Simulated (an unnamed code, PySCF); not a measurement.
Problem. Name substances whose values fall in all of these windows: orbital gap 7.2 to 10 eV (CAM-B3LYP/def2-TZVPD, PySCF); atomisation energy De 66 to 96 kcal/mol (CCSD(T)/CBS(def2-TZVPPD,def2-QZVPPD), the unnamed code); mean static polarisability 29 to 43 bohr³ (PBE/def2-TZVPD, PySCF).

Solution. This is not unique; one that fits is 

```json
[
 {"substance": "HI (SMILES I)", "orbital gap": "9.19 eV", "atomisation energy De": "79.7 kcal/mol", "mean static polarisability": "37.6 bohr³", "conditions": "gas phase, geometry B3LYP-D3(BJ)/def2-TZVPD; geometry B3LYP-D3(BJ)/def2-TZVP (unnamed code). Frozen core, no spin-orbit coupling"}
]
```

Stability and synthesis are not judged here.
